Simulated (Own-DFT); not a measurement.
## Calculated data, GaAs (twinned zincblende, atoms displaced)

All values are calculated (Own-DFT development build). A calculation, not a measurement: plane-wave PBE density functional theory by an unreviewed code, no spin, of a simulated periodic cell, stress positive in tension, free energy of the whole cell less one offset for each atom, forces on such cells moved up to 12 meV/angstrom on a denser k mesh; offsets are fitted by least squares, one for each functional and potential file, so energies compare only between cells with the same atoms and settings and are not formation energies; the far tail of each file's local potential was reset to the Coulomb form; each entry is a single point on an unrelaxed cell, so the pressure reflects the starting lattice, mostly measured values (interpolated for alloys), from which strain is counted, and rises with the displacements; printed positions are rounded, which can move forces by about a meV/angstrom; the program, named Own-DFT, is a retired in-house code; no spin-orbit coupling; before rounding, a Quantum ESPRESSO 7.3.1 run of the same cell and cutoff gave forces within 1 meV/angstrom rms on each cell, which checks the program and not the settings.

Common to all runs: functional PBE; potential files PseudoDojo norm-conserving, scalar-relativistic, standard set; wave cutoff 42 hartree; occupations Fermi-Dirac; smearing width 0.1 eV; k mesh 4 x 4 x 2 centred on Gamma.

(1) GaAs (twinned zincblende, atoms displaced)

```
CELL_PARAMETERS angstrom
5.65330 -5.65330 0.00000
0.00000 5.65330 -5.65330
11.30660 11.30660 11.30660
ATOMIC_POSITIONS crystal
Ga 0.99786 0.00058 0.43731
As 0.99398 0.99562 0.06254
Ga 0.16965 0.33761 0.10165
As 0.17356 0.33931 0.22875
Ga 0.33576 0.17352 0.27256
As 0.33481 0.17091 0.39284
Ga 0.00525 0.50066 0.43965
As 0.00208 0.49768 0.06323
Ga 0.16875 0.82808 0.10530
As 0.16709 0.83411 0.22933
Ga 0.33642 0.66716 0.27122
As 0.32748 0.66526 0.39634
Ga 0.49066 0.99868 0.43635
As 0.50089 0.00120 0.06181
Ga 0.67342 0.34237 0.10563
As 0.66941 0.33431 0.22535
Ga 0.83289 0.15709 0.27213
As 0.83529 0.16568 0.39603
Ga 0.50407 0.50473 0.43741
As 0.50296 0.50394 0.06362
Ga 0.67053 0.83284 0.10382
As 0.67020 0.83716 0.23060
Ga 0.83752 0.67071 0.27106
As 0.83118 0.66520 0.39577
Ga 0.00720 0.00731 0.93578
As 0.99568 0.98744 0.56144
Ga 0.83417 0.66209 0.60790
As 0.82766 0.65860 0.72809
Ga 0.67119 0.84394 0.76925
As 0.66279 0.83531 0.89388
Ga 0.00217 0.50148 0.93831
As 0.00028 0.50578 0.56239
Ga 0.82740 0.16558 0.60185
As 0.83617 0.16861 0.72775
Ga 0.66450 0.32841 0.77021
As 0.66375 0.33040 0.89590
Ga 0.48991 0.00126 0.93928
As 0.50583 0.01108 0.56190
Ga 0.33783 0.67559 0.60302
As 0.33233 0.67416 0.72771
Ga 0.16863 0.83571 0.76724
As 0.17112 0.83373 0.89641
Ga 0.49825 0.49758 0.93801
As 0.50388 0.49998 0.56107
Ga 0.33467 0.16030 0.60384
As 0.33288 0.16985 0.73000
Ga 0.16396 0.32885 0.77528
As 0.16669 0.32685 0.89593
```

- free energy of cell above offsets: -18.989 eV
- pressure: 3.64 GPa
- stress xx: -3.62 GPa
- stress yy: -3.6 GPa
- stress zz: -3.7 GPa
- stress yz: -0.45 GPa
- stress xz: -0.26 GPa
- stress xy: -0.33 GPa

Force:
```csv
element,x (eV/Å),y (eV/Å),z (eV/Å)
Ga,0.051,-0.449,0.055
As,0.659,-0.484,-0.38
Ga,0.217,-0.078,0.785
As,-0.528,0.01,0.215
Ga,-0.45,-0.873,-0.433
As,0.32,0.69,0.469
Ga,-0.781,0.17,-0.059
As,-0.177,0.127,-0.302
Ga,-0.103,0.248,-0.42
As,0.4,0.07,-0.128
Ga,-0.085,0.26,-0.137
As,0.351,-0.4,-0.211
Ga,0.354,-0.314,-0.233
As,0.486,0.381,0.186
Ga,-0.734,-0.553,0.057
As,0.843,0.652,0.83
Ga,0.273,0.368,-1.061
As,-0.262,0.533,0.02
Ga,-0.32,0.026,0.038
As,-0.179,-0.293,0.016
Ga,-0.144,0.692,-0.013
As,-0.525,-0.525,0.23
Ga,-0.226,-0.18,0.311
As,0.306,-0.352,-0.147
Ga,-0.59,-0.026,1.161
As,0.404,0.608,-0.311
Ga,-0.69,-0.155,-0.389
As,0.647,0.743,0.038
Ga,-0.311,-0.206,0.605
As,0.349,0.103,0.135
Ga,-0.268,-0.133,0.082
As,0.376,-0.303,0.46
Ga,0.993,-0.504,-0.184
As,0.041,-0.008,-0.335
Ga,0.171,0.102,0.167
As,0.211,-0.073,-0.25
Ga,0.484,-0.78,-0.17
As,-0.591,-0.452,0.432
Ga,-0.043,-0.31,0.234
As,0.281,-0.641,0.662
Ga,0.007,0.604,0.378
As,-1.002,-0.03,-0.203
Ga,0.214,-0.059,-0.462
As,0.058,0.495,0.366
Ga,-0.276,0.924,-0.355
As,-0.242,-0.177,-0.145
Ga,-0.368,-0.266,-1.085
As,0.399,0.819,-0.516
```

(2) GaAs (twinned zincblende, atoms displaced)

```
CELL_PARAMETERS angstrom
5.65330 -5.65330 0.00000
0.00000 5.65330 -5.65330
11.30660 11.30660 11.30660
ATOMIC_POSITIONS crystal
Ga 0.99994 0.99358 0.43523
As 0.00172 0.99303 0.05969
Ga 0.15985 0.33020 0.10405
As 0.16724 0.33767 0.23187
Ga 0.33746 0.17102 0.26885
As 0.33760 0.17329 0.39610
Ga 0.00427 0.50138 0.43818
As 0.00359 0.50192 0.06292
Ga 0.16537 0.82915 0.10629
As 0.15997 0.83462 0.22923
Ga 0.33595 0.66893 0.26986
As 0.33255 0.66397 0.39608
Ga 0.49318 0.99251 0.43708
As 0.50547 0.00629 0.06000
Ga 0.66729 0.33498 0.10324
As 0.66805 0.33779 0.23001
Ga 0.84026 0.16912 0.27002
As 0.83328 0.16977 0.39517
Ga 0.49282 0.48912 0.43792
As 0.50731 0.51027 0.06111
Ga 0.66576 0.83269 0.10626
As 0.65987 0.83023 0.22685
Ga 0.83230 0.66797 0.27037
As 0.83483 0.65883 0.39545
Ga 0.00073 0.00279 0.93583
As 0.00462 0.99818 0.56297
Ga 0.83399 0.67028 0.60619
As 0.82936 0.66392 0.72687
Ga 0.67081 0.83383 0.77063
As 0.66476 0.83630 0.89727
Ga 0.00197 0.50676 0.93528
As 0.99861 0.49717 0.56434
Ga 0.83262 0.17458 0.60565
As 0.82906 0.15936 0.72750
Ga 0.66782 0.34083 0.77202
As 0.66505 0.32703 0.89560
Ga 0.49723 0.99494 0.93559
As 0.50056 0.00120 0.56424
Ga 0.33648 0.66509 0.60263
As 0.33181 0.66862 0.72918
Ga 0.16978 0.83679 0.76943
As 0.16077 0.83120 0.89376
Ga 0.49114 0.49414 0.93679
As 0.49737 0.48630 0.56459
Ga 0.33093 0.16814 0.60384
As 0.33534 0.16541 0.73150
Ga 0.17217 0.33286 0.76855
As 0.17579 0.33393 0.89558
```

* free energy of cell above offsets: -18.997 eV
* pressure: 3.62 GPa
* stress xx: -3.49 GPa
* stress yy: -3.24 GPa
* stress zz: -4.12 GPa
* stress yz: 0.12 GPa
* stress xz: 0.25 GPa
* stress xy: -0.39 GPa

Force:
```csv
element,x (eV/Å),y (eV/Å),z (eV/Å)
Ga,0.047,0.361,-0.111
As,0.273,0.734,0.16
Ga,0.497,-0.509,0.087
As,-0.255,-0.733,-0.349
Ga,0.065,0.292,0.333
As,-0.832,-0.807,0.594
Ga,-0.051,0.003,0.349
As,-0.404,-0.038,-0.091
Ga,0.14,-0.324,-0.597
As,0.592,-0.216,0.03
Ga,-0.202,0.638,0.051
As,0.009,-0.335,-0.108
Ga,0.519,0.193,-0.327
As,-0.035,0.257,0.7
Ga,0.129,0.231,-0.115
As,-0.109,-0.646,-0.044
Ga,-0.462,0.438,0.336
As,-0.045,-0.207,0.485
Ga,0.8,0.403,-0.614
As,-0.414,0.158,0.837
Ga,-0.266,-0.403,-0.945
As,0.967,0.287,0.033
Ga,-0.114,0.3,0.105
As,-0.342,0.468,-0.149
Ga,-0.088,-0.002,0.092
As,-0.659,0.527,-0.286
Ga,-0.437,-0.57,-0.168
As,0.816,0.326,0.109
Ga,-0.236,0.321,0.339
As,-0.199,-0.871,0.103
Ga,0.091,-0.296,0.712
As,0.078,0.135,-0.665
Ga,-0.172,-0.88,0.426
As,0.697,0.679,-0.262
Ga,0.003,-0.628,0.379
As,0.146,0.356,-0.3
Ga,-0.225,0.38,-0.044
As,-0.248,-0.234,-0.1
Ga,0.129,0.143,0.22
As,0.135,-0.458,-0.012
Ga,-0.385,0.084,0.387
As,0.248,-0.014,-0.334
Ga,1.078,-0.405,-0.41
As,0.183,0.296,-1.269
Ga,0.314,-0.14,1.098
As,-0.24,-0.384,-0.583
Ga,-0.272,0.541,0.123
As,-1.264,0.55,-0.205
```

(3) GaAs (twinned zincblende, atoms displaced)

```
CELL_PARAMETERS angstrom
5.65330 -5.65330 0.00000
0.00000 5.65330 -5.65330
11.30660 11.30660 11.30660
ATOMIC_POSITIONS crystal
Ga 0.00358 0.00293 0.43622
As 0.00215 0.00798 0.06350
Ga 0.16550 0.33269 0.10445
As 0.16345 0.33695 0.22968
Ga 0.32709 0.16192 0.26953
As 0.32899 0.16396 0.39632
Ga 0.99880 0.50270 0.43380
As 0.00177 0.50210 0.06026
Ga 0.16673 0.82949 0.10583
As 0.17164 0.83747 0.22969
Ga 0.33715 0.67249 0.27064
As 0.32861 0.65943 0.39172
Ga 0.49412 0.99658 0.43693
As 0.49722 0.99876 0.06321
Ga 0.66669 0.33603 0.10376
As 0.67615 0.33390 0.23062
Ga 0.83480 0.16248 0.27092
As 0.83610 0.16688 0.39093
Ga 0.50159 0.49534 0.44082
As 0.50185 0.49953 0.06167
Ga 0.66471 0.82734 0.10297
As 0.66315 0.83196 0.22920
Ga 0.82354 0.66003 0.27133
As 0.82702 0.66733 0.39647
Ga 0.00074 0.99962 0.93859
As 0.00377 0.99937 0.56301
Ga 0.83785 0.67262 0.60350
As 0.82945 0.66145 0.72752
Ga 0.66247 0.83203 0.76909
As 0.66390 0.82925 0.89475
Ga 0.00511 0.50698 0.93858
As 0.99923 0.50276 0.56281
Ga 0.83151 0.16504 0.60529
As 0.83217 0.16669 0.73088
Ga 0.66405 0.33214 0.77319
As 0.66010 0.32675 0.89685
Ga 0.50267 0.00761 0.93803
As 0.49358 0.00012 0.56173
Ga 0.34337 0.67644 0.60150
As 0.33521 0.66242 0.73210
Ga 0.16465 0.84176 0.77112
As 0.15788 0.82337 0.89528
Ga 0.50137 0.50703 0.93537
As 0.49729 0.49404 0.56193
Ga 0.33594 0.16872 0.60563
As 0.33677 0.16265 0.73136
Ga 0.16399 0.33094 0.77225
As 0.16424 0.33411 0.89775
```

- free energy of cell above offsets: -19.029 eV
- pressure: 3.62 GPa
- stress xx: -3.22 GPa
- stress yy: -3.25 GPa
- stress zz: -4.39 GPa
- stress yz: 0.02 GPa
- stress xz: 0.06 GPa
- stress xy: -0.49 GPa

Force:
```csv
element,x (eV/Å),y (eV/Å),z (eV/Å)
Ga,-0.244,0.38,0.288
As,-0.105,-0.452,0.699
Ga,0.293,0.24,-0.308
As,0.192,-0.425,-0.13
Ga,0.628,0.211,-0.554
As,0.128,-0.43,-0.461
Ga,0.104,0.16,0.408
As,0.308,0.415,0.527
Ga,-0.261,0.237,-0.388
As,-0.677,0.182,0.578
Ga,-0.394,-0.182,0.04
As,0.94,0.41,0.336
Ga,-0.023,-0.603,-0.146
As,0.224,-0.076,-0.046
Ga,0.285,-0.139,0.282
As,-0.914,0.157,0.099
Ga,-0.327,-0.297,-0.27
As,0.373,0.945,0.814
Ga,-0.822,-0.074,-0.455
As,-0.311,0.103,0.08
Ga,0.236,0.321,-0.246
As,0.017,-0.474,-0.238
Ga,0.503,-0.06,-0.403
As,0.11,-0.255,-0.184
Ga,-0.239,-0.034,0.066
As,-0.173,0.363,-0.43
Ga,-0.334,-0.083,0.39
As,0.273,0.295,-0.078
Ga,0.495,-0.208,0.15
As,0.323,0.336,-0.738
Ga,-0.822,-0.309,0.489
As,0.033,-0.549,-0.032
Ga,-0.028,-0.047,-0.183
As,-0.166,-0.086,-0.099
Ga,0.208,-0.228,-0.119
As,0.568,0.226,-0.863
Ga,-0.55,-0.379,0.937
As,0.605,-0.255,-0.393
Ga,-0.161,0.331,1.111
As,-0.944,0.214,-0.672
Ga,-0.263,-0.698,0.898
As,0.634,0.282,-0.967
Ga,-0.055,-0.147,0.668
As,0.7,0.504,-0.109
Ga,-0.096,0.233,0.332
As,-0.338,0.411,-0.765
Ga,0.176,-0.18,0.136
As,-0.109,-0.285,-0.048
```

(4) GaAs (twinned zincblende, atoms displaced)

```
CELL_PARAMETERS angstrom
5.65330 -5.65330 0.00000
0.00000 5.65330 -5.65330
11.30660 11.30660 11.30660
ATOMIC_POSITIONS crystal
Ga 0.99695 0.00243 0.43909
As 0.99742 0.00456 0.06247
Ga 0.16692 0.33386 0.10572
As 0.15811 0.32419 0.23005
Ga 0.33843 0.16974 0.26949
As 0.33454 0.16873 0.39675
Ga 0.00189 0.49693 0.43936
As 0.00491 0.50239 0.06185
Ga 0.16707 0.83602 0.10214
As 0.15927 0.83229 0.22664
Ga 0.33566 0.66811 0.26899
As 0.32849 0.66806 0.39478
Ga 0.50150 0.00277 0.43923
As 0.51012 0.00038 0.05954
Ga 0.66644 0.33323 0.10221
As 0.67810 0.33393 0.23272
Ga 0.82661 0.17205 0.27191
As 0.83474 0.16324 0.39599
Ga 0.49134 0.49027 0.43784
As 0.49734 0.49467 0.06466
Ga 0.65618 0.82103 0.10569
As 0.66834 0.83387 0.22775
Ga 0.83011 0.66102 0.27185
As 0.83406 0.66712 0.39574
Ga 0.99356 0.99800 0.93690
As 0.99813 0.00350 0.56179
Ga 0.84056 0.67033 0.60251
As 0.83462 0.66683 0.72833
Ga 0.66686 0.83582 0.77064
As 0.66259 0.82987 0.89802
Ga 0.01348 0.51177 0.93691
As 0.00063 0.49530 0.55997
Ga 0.83497 0.16553 0.60565
As 0.82897 0.16374 0.72941
Ga 0.66659 0.33353 0.76933
As 0.66660 0.32597 0.89632
Ga 0.49514 0.99652 0.93714
As 0.49881 0.99736 0.56289
Ga 0.34296 0.67211 0.60127
As 0.33473 0.66094 0.72744
Ga 0.16276 0.82620 0.77046
As 0.16286 0.83231 0.89487
Ga 0.50162 0.50466 0.93728
As 0.49789 0.49615 0.55975
Ga 0.33349 0.17057 0.60302
As 0.33566 0.16696 0.72949
Ga 0.16919 0.33811 0.77046
As 0.17189 0.33827 0.89511
```

* free energy of cell above offsets: -19.064 eV
* pressure: 3.6 GPa
* stress xx: -3.33 GPa
* stress yy: -3.42 GPa
* stress zz: -4.04 GPa
* stress yz: 0.13 GPa
* stress xz: -0.34 GPa
* stress xy: -0.32 GPa

Force:
```csv
element,x (eV/Å),y (eV/Å),z (eV/Å)
Ga,-0.059,-0.751,-0.019
As,-0.179,-0.18,0.377
Ga,-0.124,0.129,0.117
As,0.418,0.13,-0.43
Ga,-0.053,0.043,0.398
As,-0.601,-0.422,0.277
Ga,-0.74,-0.251,-0.56
As,-0.062,0.187,0.042
Ga,0.151,-0.066,-0.29
As,0.586,-0.152,0.053
Ga,-0.38,0.141,0.109
As,0.366,-0.309,-0.004
Ga,-0.265,-0.307,-0.052
As,-0.128,0.812,0.523
Ga,0.625,-0.113,0.388
As,-1.72,0.404,-0.974
Ga,0.688,-1.133,1.056
As,-0.229,0.41,-0.229
Ga,0.068,-0.004,-1.124
As,-0.345,-0.202,-0.219
Ga,0.362,-0.255,-0.617
As,0.315,0.387,0.265
Ga,0.221,0.295,-0.448
As,0.043,0.235,0.36
Ga,0.405,0.089,-0.237
As,0.367,-0.094,0.327
Ga,-0.299,-0.003,0.234
As,-0.241,0.094,-0.071
Ga,0.065,-0.07,0.495
As,-0.329,-0.247,-0.717
Ga,-0.631,-0.048,0.778
As,0.776,0.622,0.347
Ga,-0.286,0.207,-0.108
As,0.45,-0.069,-0.263
Ga,0.242,0.287,0.2
As,0.22,0.193,-0.707
Ga,-0.148,-0.15,-0.154
As,0.342,0.341,-0.447
Ga,-0.364,0.143,0.717
As,-0.039,0.292,-0.559
Ga,0.238,-0.25,-0.366
As,0.101,0.173,-0.502
Ga,0.135,-0.511,0.712
As,0.832,0.237,-0.028
Ga,0.101,0.019,0.486
As,-0.462,0.009,0.114
Ga,-0.196,-0.257,0.471
As,-0.24,-0.037,0.277
```
